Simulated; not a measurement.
An unnamed-code run. Input:

Unnamed-code input:
```yaml
crystal:
  lattice:
    - [2.988360746, 1.7253308811, 2.4040813349]
    - [-2.988360746, 1.7253308811, 2.4040813349]
    - [0.0, -3.4506617623, 2.4040813349]
  atoms:
    - { symbol: Ni, position: [0.2472568528, 0.7527431472, 0.0] }
    - { symbol: Ni, position: [0.0, 0.2472568528, 0.7527431472] }
    - { symbol: Ni, position: [0.7527431472, 0.0, 0.2472568528] }
    - { symbol: Se, position: [0.2572187894, 0.2572187894, 0.2572187894] }
    - { symbol: Se, position: [0.7427812106, 0.7427812106, 0.7427812106] }
kpoints:
  mp_grid: { grid: [10, 10, 10] }
hamiltonian:
  xc: r2scan
  pseudopotentials: { paw: { folder: ./paw }, kind: paw }
scf:
  occupations: { method: gaussian, width: 0.05 }
relax:
  f_tol: 0.01
  max_steps: 60
  cell: { stress_tol: 0.015 }
output: { eigenvalues: true }
```

Output (shortened):

```
Relaxation: its limit of steps is 60 (relax.max_steps)
Pseudopotentials: kind: paw
Pseudopotential: Ni, paw, valence charge 18
Pseudopotential: Se, paw, valence charge 16
Functional definition: r2SCAN
Crystal: 5 atoms, lattice volume = 74.371 Å³
Basis set: ecut = 500 eV, 1899 PW (Γ), exchange–correlation on 128×128×128 points (64 copies of the dense FFT grid, shifted against one another)
Bands: 52, of which v1, the nominal top of the filled ones, is band 43 counted from 1 (42 counted from 0)
Symmetry: 6 space group operations
Space group: R32 (ITA 155), of the structure as read, at distance tolerance 4.2e-5 Å
k-points: 116 of 1000 (time reversal used)
PAW frozen core: Ni, regenerated for the run's functional
PAW frozen core: Se, regenerated for the run's functional
Initial density: superposition of atomic densities (chi_scale 0.1, normalization cell, long waves kept (reshape's long-wave potential 0.00 eV rms))
Initial wavefunctions: pseudopotential atomic-orbital guess
Eigensolver: davidson
Functional: x = r2scan, c = r2scan; τ floored in thin density (d = 2e-4 eV/Å³)
all-band conjugate gradients solve this SCF's bands
SCF 1 converged in 13 iterations: F = -28493.586464 eV  dr2 = 4.84e-8
relax step   1: F+E_penalty+E_count = -28493.58646406 eV  Δ(F+E_penalty+E_count) = +0.000e0 eV  max|allowed force component| = 1.520e-2 eV/Å  Δτ_max = 0.0000 Å  P = +0.000 GPa  Ω = 74.371 Å³  (13 SCF iters, dr2 threshold 1.00e-7 eV, accepted)
density extrapolation: transplant  |δρ|_rms = 6.218e-2 e/Å³  SAD shift = 7.759e-3 e/Å³
Crystal: 5 atoms, lattice volume = 74.355 Å³
Initial density: handed on by an earlier stage of this run
Initial wavefunctions: those handed on with the density
SCF 2 converged in 5 iterations: F = -28493.586514 eV  dr2 = 1.41e-8
relax step   2: F+E_penalty+E_count = -28493.58651370 eV  Δ(F+E_penalty+E_count) = -4.965e-5 eV  max|allowed force component| = 9.318e-3 eV/Å  Δτ_max = 0.0009 Å  P = +0.007 GPa  Ω = 74.355 Å³  energy of the carried Pulay correction = +8.710e-6 eV  (5 SCF …
density extrapolation: transplant  |δρ|_rms = 6.218e-2 e/Å³  SAD shift = 6.153e-3 e/Å³
Crystal: 5 atoms, lattice volume = 74.358 Å³
SCF 3 converged in 6 iterations: F = -28493.586526 eV  dr2 = 1.46e-9
relax step   3: F+E_penalty+E_count = -28493.58652563 eV  Δ(F+E_penalty+E_count) = -1.192e-5 eV  max|allowed force component| = 1.689e-3 eV/Å  Δτ_max = 0.0006 Å  P = -0.006 GPa  Ω = 74.358 Å³  energy of the carried Pulay correction = +7.118e-6 eV  (6 SCF …
Crystal: 5 atoms, lattice volume = 74.358 Å³
Initial wavefunctions: pseudopotential atomic-orbital guess (no wavefunctions were taken with the density)
SCF 4 converged in 6 iterations: F = -28493.586518 eV  dr2 = 3.38e-13
relax step   4: F+E_penalty+E_count = -28493.58651801 eV  Δ(F+E_penalty+E_count) = +7.619e-6 eV  max|allowed force component| = 1.669e-3 eV/Å  Δτ_max = 0.0000 Å  P = -0.006 GPa  Ω = 74.358 Å³  stress off target by 6.22e-3 GPa  SCF on the basis re-selected at …
SCF converged after 6 iterations
Stability not checked: this state was not tested for a lower state beside it, because too few of the mixer's solves of this state at the end of the SCF gave a …
Free energy (F): -28493.586518 eV
Harris-Foulkes:  -28493.586518 eV  (|F-HF|=0.00e0)
Internal energy: -28493.583638 eV  (E = F + TS)
E sigma→0 (E₀):  -28493.585078 eV
Entropy (-TS):   -0.002880 eV (-0.576 meV/atom)
Fermi energy:    13.782632 eV
--- Per-component energies (eV) ---
  E_band       = -1805.441671
  E_kinetic    = 1248.454678
  E_local      = -15112.956155  (includes V_loc(G=0)·N_el)
  E_nonlocal   = -1041.053249
  E_hartree    = 8024.678279
  E_xc         = -488.766408
  E_vxc        = -676.436941  (∫ρ·V_xc dr)
  E_paw        = -9305.915322  (= ΣΔE_a)
  E_vpaw       = -2314.679286  (= ΣTr[D̂ρ^β])
  E_aug_tail   = 0.001409  (compensation charges beyond the density's cutoff)
  E_vtau       = 41.871363  (kinetic-family band-sum trace: ∫τ·v_τ [+ j·A + Jᵃ·Aᵃ] dr)
  E_ewald      = -11813.597148
  E_core_change = -4.429722  (= ΣΔE_core)
  E_smearing   = -0.002880  (= −TS)
  E_closure    =  0.000000  (closes the sum)
  Σ components = -28493.586518   (vs F -28493.586518, Δ=0.00e0)
--- Forces (eV/Å), atoms counted from 1 ---
  atom   1  Ni     0.00166868     0.00000000     0.00000000
  atom   2  Ni    -0.00083434     0.00144512     0.00000000
  atom   3  Ni    -0.00083434    -0.00144512     0.00000000
  atom   4  Se     0.00000000     0.00000000    -0.00095909
  atom   5  Se     0.00000000     0.00000000     0.00095909
  max |Σ_I F_I| component: 1.50e-16 eV/Å
--- Stress (GPa, compression-positive) ---
       -0.006222       0.000000       0.000000
        0.000000      -0.006222       0.000000
        0.000000       0.000000      -0.004850
  P = ⅓ Tr σ = -0.0058 GPa (-0.058 kbar)
  The stress holds the Pulay correction. Without it, at fixed plane waves, as pw.x and ABINIT print it: P = -0.0920 GPa
  The stress includes an estimate of the error left by incomplete SCF convergence (largest component  0.0000 GPa …
--- Band table (eV; the first three rows and the last of 116) ---
  k-point 0: bands = ["-93.0511", "-93.0393", "-93.0393", "-52.0994", "-52.0994", "-52.0753", "-52.0390", "-52.0162", "-52.0162", "-51.8070", "-51.8070", "-51.7865", "-35.9454", "-35.9438", "-35.9418", "-35.9418", "-35.9413", "-35.9413", "-35.9315", …
  k-point 1: bands = ["-93.0510", "-93.0401", "-93.0387", "-52.1054", "-52.0926", "-52.0752", "-52.0396", "-52.0168", "-52.0158", "-51.8073", "-51.8065", "-51.7866", "-35.9453", "-35.9438", "-35.9418", "-35.9417", "-35.9414", "-35.9413", "-35.9315", …
  k-point 2: bands = ["-93.0505", "-93.0411", "-93.0383", "-52.1103", "-52.0857", "-52.0747", "-52.0417", "-52.0175", "-52.0158", "-51.8074", "-51.8058", "-51.7868", "-35.9453", "-35.9440", "-35.9417", "-35.9417", "-35.9414", "-35.9413", "-35.9315", …
  k-point 115: bands = ["-93.0433", "-93.0433", "-93.0433", "-52.1205", "-52.0718", "-52.0566", "-52.0566", "-52.0219", "-52.0219", "-51.8033", "-51.8033", "-51.7904", "-35.9451", "-35.9449", "-35.9415", "-35.9415", "-35.9413", "-35.9413", "-35.9314", …
  band table: 52 of 52 bands, residual norms ≤ 1.0e-3 eV
--- Relaxed structure (3 steps of the walk, 3 accepted, 1 SCFs on fresh bases) ---
  F+E_penalty+E_count = -28493.58651801 eV   max|allowed force component| = 1.669e-3 eV/Å   (the final SCF, on the basis selected at the relaxed cell)
to start a new deck from the relaxed geometry:
  cell:  # Å, volume = 74.3582 Å³
    - [2.9893569114014666, 1.7259060174848526, 2.402052106280821]
    - [-2.9893569114014666, 1.7259060174848526, 2.402052106280821]
    - [0.0, -3.4518120350196626, 2.4020521062449256]
  atoms:
    - { symbol: Ni, position: [0.24740630773184313, 0.7525936922681569, -5.551115123125783e-17] }
    - { symbol: Ni, position: [-1.1102230246251565e-16, 0.24740630773184297, 0.7525936922681569] }
    - { symbol: Ni, position: [0.7525936922681569, 5.551115123125783e-17, 0.24740630773184308] }
    - { symbol: Se, position: [0.2573538484551931, 0.2573538484551931, 0.2573538484551931] }
    - { symbol: Se, position: [0.7426461515448068, 0.7426461515448068, 0.7426461515448068] }
```

Cost: very roughly 6 core-minutes on shared cores.

The first step of the workflow began from a Materials Project structure, measured or hypothetical; the Crystallography Open Database files this formula in space group No. 155, but the cells were not matched. Its standing as an ambient phase is unchecked. The cell was relaxed with r²SCAN under the symmetry of its start; its stability against distortions is not shown here. No spin polarisation was allowed. Scalar-relativistic: spin–orbit coupling is off unless named, which matters more the heavier the elements.

Potentials: the earlier of the program's two PAW sets. The files were generated under PBE; for other functionals the program regenerates the frozen cores, and for LDA and PBEsol the local potential too.

The unnamed code is a plane-wave DFT program.
